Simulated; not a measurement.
**SrAg5: vacancy hop by nudged elastic band**

The input file (plane waves):

```yaml
crystal:
  lattice:
    - [2.82803, 4.898287, 0.0]
    - [-2.82803, 4.898287, 0.0]
    - [0.0, 0.0, 9.207168]
  atoms:
    - { symbol: Ag, position: [0.34055037, 0.32694145, -0.00019023] }
    - { symbol: Ag, position: [0.65941476, 0.67073123, 0.00062698] }
    - { symbol: Ag, position: [0.49613365, 0.50115624, 0.25186576] }
    - { symbol: Ag, position: [0.484832, 0.01296864, 0.2493644] }
    - { symbol: Ag, position: [0.00509641, 0.49724906, 0.25046069] }
    - { symbol: Sr, position: [-0.00997174, 0.01223503, -0.00236793] }
    - { symbol: Ag, position: [0.33678528, 0.32944169, 0.49866176] }
    - { symbol: Ag, position: [0.66034157, 0.66364659, 0.49901699] }
    - { symbol: Ag, position: [0.50346887, 0.49862982, 0.75192455] }
    - { symbol: Ag, position: [0.00104923, 0.50762231, 0.75188683] }
    - { symbol: Sr, position: [0.00308575, -0.00264104, 0.49670537] }
kpoints:
  mp_grid: { grid: [3, 3, 2] }
magnetization:
  spin_polarized: false
scf:
  occupations: { method: cold, width: 0.15 }
hamiltonian:
  pseudopotentials: { kind: paw }
  xc: pbe
basis:
  ecutwfc: 420
neb:
  images: 5
  relax_end_points: true
  climbing: true
  f_tol: 0.05
  max_iterations: 40
  order_check: false
  final_atoms:
    - { symbol: Ag, position: [0.34055037, 0.32694145, -0.00019023] }
    - { symbol: Ag, position: [0.65941476, 0.67073123, 0.00062698] }
    - { symbol: Ag, position: [0.49613365, 0.50115624, 0.25186576] }
    - { symbol: Ag, position: [0.484832, 0.01296864, 0.2493644] }
    - { symbol: Ag, position: [0.00509641, 0.49724906, 0.25046069] }
    - { symbol: Sr, position: [-0.00997174, 0.01223503, -0.00236793] }
    - { symbol: Ag, position: [0.33678528, 0.32944169, 0.49866176] }
    - { symbol: Ag, position: [0.66034157, 0.66364659, 0.49901699] }
    - { symbol: Ag, position: [0.49431285, 0.00675793, 0.74660934] }
    - { symbol: Ag, position: [0.00104923, 0.50762231, 0.75188683] }
    - { symbol: Sr, position: [0.00308575, -0.00264104, 0.49670537] }
```

The command:

```bash
dft run input.yaml --threads 4 --pin off --max-ram 8192MiB --backend cpu --events-out ev --progress --plain --runs-dir out
```

Origin of the cell: a database entry, scaled a little.

The cell is 1×1×2 cells of SrAg5 with one Ag taken out; atom 9 (Ag) hops into the empty site, 2.81 Å away before the end points are relaxed. All atoms were shaken by about 0.02 Å first.

Output (shortened):

```
Warning: neb: disabling space-group detection — the band's intermediate images generally break the endpoint symmetry, so no spatial operation reduces the k-mesh or symmetrises the density, ex […]
Pseudopotentials: kind: paw
Pseudopotential: Ag, paw, valence charge 19, recommended cutoff 420 eV (normal), Ag.paw
Pseudopotential: Sr, paw, valence charge 10, recommended cutoff 420 eV (normal), Sr.paw
Functional definition: PBE
  exchange = pbe_x(kappa = kappa, mu = beta*pi^2/3)
  correlation = pbe_c(beta = beta)
parallel-image band execution: 4 concurrent image workers
NEB image 0
Crystal: 11 atoms, lattice volume = 255.085 Å³
Basis set: ecut = 420 eV, 4963 PW (Γ), exchange–correlation on 80×80×128 points (8 copies of the dense FFT grid, shifted against one another)
Bands: 115, of which v1, the nominal top of the filled ones, is band 96 counted from 1 (95 counted from 0)
[… 6 lines left out …]
Initial density: superposition of atomic densities (neutral atoms: chi_scale 0, normalization atom), corrected by the library's trained network
Functional: x = pbe(κ = 0.804, μ = 0.219515), c = pbe(β = 0.066725)
SCF iter   1: F=—  HF=-75404.649045 eV  Δρ=2.27e-3  dr2=2.94e-2  defer=7
SCF iter   2: F=—  HF=-75404.654595 eV  S|Δr|=    0.00e0  Δρ=1.03e-3  dr2=6.19e-3  defer=7
SCF iter   3: F=—  HF=-75404.654116 eV  S|Δr|=    0.00e0  Δρ=4.70e-4  dr2=1.13e-3  defer=7
[… 3 lines left out …]
SCF iter   7: F=—  HF=-75404.654251 eV  S|Δr|=    0.00e0  Δρ=2.90e-5  dr2=3.31e-6  defer=7
SCF iter   8: F=—  HF=-75404.654251 eV  S|Δr|=    0.00e0  Δρ=1.06e-5  dr2=3.86e-7  defer=7
SCF iter   9: F=-75404.654251 eV  HF=-75404.654251 eV  S|Δr|=    0.00e0  Δρ=4.05e-6  dr2=5.67e-8
NEB iter   1: max|band force component| = 3.390e0 eV/Å  barrier→ = 1.6587 eV  barrier← = 1.6587 eV  Δτ_max = 0.1898 Å  (67 SCF iters)
NEB iter   2: max|band force component| = 5.750e-1 eV/Å  barrier→ = 0.7733 eV  barrier← = 0.7732 eV  Δτ_max = 0.1219 Å  (45 SCF iters)
NEB iter   3: max|band force component| = 3.273e-1 eV/Å  barrier→ = 0.6703 eV  barrier← = 0.6703 eV  CI = image 3  Δτ_max = 0.1376 Å  (43 SCF iters)
NEB iter   4: max|band force component| = 1.579e-1 eV/Å  barrier→ = 0.6325 eV  barrier← = 0.6324 eV  CI = image 3  Δτ_max = 0.0218 Å  (45 SCF iters)
NEB iter   5: max|band force component| = 6.945e-2 eV/Å  barrier→ = 0.6288 eV  barrier← = 0.6288 eV  CI = image 3  Δτ_max = 0.0114 Å  (35 SCF iters)
NEB iter   6: max|band force component| = 2.745e-2 eV/Å  barrier→ = 0.6279 eV  barrier← = 0.6278 eV  CI = image 3  Δτ_max = 0.0000 Å  (28 SCF iters)
--- NEB band (7 images, 6 band iterations, 263 SCF iterations, 55 more in tests of the images' electronic states and relaxations of end points) ---
  forward barrier  = 0.627852 eV
  backward barrier = 0.627815 eV
  lagrangian_above_aufbau_ev (what the smearing adds, to first order; not taken off the barriers): saddle image -0.005878 eV, end points -0.017704 and -0.017525 eV
  climbing image's point = of an order that was not read
  energies are F+E_penalty+E_count in eV, relative to image 0
  image     s (Å)  Δ vs image 0  max|band force component| (eV/Å)
      0    0.0000      0.000000                                 —
      1    0.5082      0.109794                          1.347e-3
      2    1.0164      0.419513                          1.360e-2
  *   3    1.5246      0.627852                          2.745e-2
      4    2.0330      0.419421                          1.535e-2
      5    2.5413      0.109687                          1.198e-3
      6    3.0497      0.000036                                 —
```

The converged band:

```tsv
image	path over all atoms (Å)	ΔF (eV)	Ag x	y	z (Å)
0	0.00	0.000	-0.01	4.90	6.90
1	0.51	0.110	0.42	4.68	6.90
2	1.02	0.420	0.80	4.33	6.90
3	1.52	0.628	1.09	3.90	6.90
4	2.03	0.419	1.32	3.43	6.90
5	2.54	0.110	1.43	2.93	6.90
6	3.05	0.000	1.40	2.45	6.90
```

Relaxed start, forces in eV/Å:

```xyz
11
Lattice="2.828 4.898 0.000 -2.828 4.898 0.000 0.000 0.000 9.207" Properties=species:S:1:pos:R:3:forces:R:3 pbc="T T T" image=0
Ag    0.036    3.239   -0.050    0.000    0.000    0.000
Ag   -0.056    6.557   -0.050    0.001    0.000    0.000
Ag   -0.010    4.897    2.300    0.000    0.000    0.000
Ag    1.404    2.448    2.300    0.000    0.000    0.000
Ag   -1.424    2.448    2.300    0.000    0.000    0.000
Sr   -0.010    0.000   -0.044    0.000    0.000    0.002
Ag    0.037    3.238    4.651   -0.001    0.001    0.000
Ag   -0.055    6.557    4.651    0.000    0.000    0.000
Ag   -0.009    4.898    6.904    0.000    0.000    0.000
Ag   -1.424    2.449    6.904    0.000    0.000    0.000
Sr   -0.009    0.000    4.642    0.000    0.000   -0.001
```

Highest image (3), forces in eV/Å:

```xyz
11
Lattice="2.828 4.898 0.000 -2.828 4.898 0.000 0.000 0.000 9.207" Properties=species:S:1:pos:R:3:forces:R:3 pbc="T T T" image=3
Ag   -0.067    3.233    0.023   -0.009   -0.005    0.017
Ag   -0.055    6.505   -0.146   -0.001    0.000    0.008
Ag   -0.087    4.881    2.298    0.001   -0.002    0.000
Ag    1.351    2.392    2.298   -0.001    0.002    0.000
Ag   -1.513    2.398    2.298    0.000    0.000    0.000
Sr    0.003    0.008    0.115    0.001    0.001    0.000
Ag   -0.067    3.233    4.573   -0.009   -0.005   -0.017
Ag   -0.055    6.505    4.742   -0.001    0.000   -0.008
Ag    1.088    3.900    6.901    0.027    0.016    0.000
Ag   -1.437    2.442    6.901   -0.010   -0.006    0.000
Sr    0.003    0.008    4.480    0.001    0.001    0.000
```

Relaxed end, forces in eV/Å:

```xyz
11
Lattice="2.828 4.898 0.000 -2.828 4.898 0.000 0.000 0.000 9.207" Properties=species:S:1:pos:R:3:forces:R:3 pbc="T T T" image=6
Ag   -0.016    3.319   -0.056    0.001   -0.002    0.004
Ag   -0.015    6.477   -0.055    0.001    0.001    0.000
Ag   -0.017    4.897    2.296    0.004   -0.002    0.002
Ag    1.402    2.450    2.294   -0.001   -0.001    0.004
Ag   -1.425    2.444    2.296   -0.005    0.004   -0.001
Sr   -0.016   -0.001   -0.045    0.002    0.000   -0.001
Ag   -0.012    3.317    4.647   -0.001    0.001   -0.004
Ag   -0.014    6.477    4.647    0.000    0.001   -0.001
Ag    1.399    2.447    6.900    0.002    0.000   -0.004
Ag   -1.429    2.450    6.899   -0.001   -0.002    0.000
Sr   -0.013    0.000    4.636   -0.001   -0.003    0.002
```

Barrier of this path: 0.63 eV forwards, 0.63 eV backwards, after 6 band iterations.

Caveats: no moments, though an odd count or open d shells may carry them; the k mesh is coarse if the cell is a metal; a small cell with a neutral vacancy and no spin, whose shape can make like sites unlike; the cell is held at a rescaled volume, and strain moves barriers; the hop was drawn among near neighbours and need not be the easiest path; few images and a loose tolerance, and neither the top nor the ends were tested for their order.

The run took 7.3 min on 4 threads of Arm Neoverse V1, with other jobs on the host, peak memory 1.9 GiB, from the program's own first density.
